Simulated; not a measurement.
Consider the following.

TaS$_{2}$:
```
CELL_PARAMETERS angstrom
      3.32647     0.00000     0.00000
     -1.66323     2.88080     0.00000
      0.00000     0.00000    12.31636
ATOMIC_POSITIONS crystal
  Ta 0.00000 0.00000 0.75000
  Ta 0.00000 0.00000 0.25000
  S  0.33333 0.66667 0.12405
  S  0.66667 0.33333 0.87595
  S  0.66667 0.33333 0.62405
  S  0.33333 0.66667 0.37595
```

This is the r²SCAN+D4-relaxed structure.

**Question.** All from r²SCAN+D4 (plane waves, PAW), unless another level is named. Give the electronic character.

**Answer.** metallic (no gap).

**Question.** Next, the density of states at the Fermi level?

**Answer.** 0.77 states/eV per atom (mean over ±0.08 eV).

**Question.** Next, the formation energy from the elements (no fitted shifts)?

**Answer.** -1.21 eV/atom.

**Question.** Predict the gap with spin–orbit coupling.

**Answer.** none (metallic).

Space group P6_3/mmc. The first step of the workflow began from a Materials Project structure, measured or hypothetical; the Crystallography Open Database files this formula in space group No. 194, but the cells were not matched. It is not the phase usual at ambient conditions (space group No. 164). The cell was relaxed with r²SCAN+D4 under the symmetry of its start; whether a distortion lowers the energy is not shown. The run is not spin-polarised. The references are the lowest solids computed at this level, not always the standard phases. Spin–orbit coupling is left out wherever it is not named.

Potentials: the later of the program's two PAW sets.
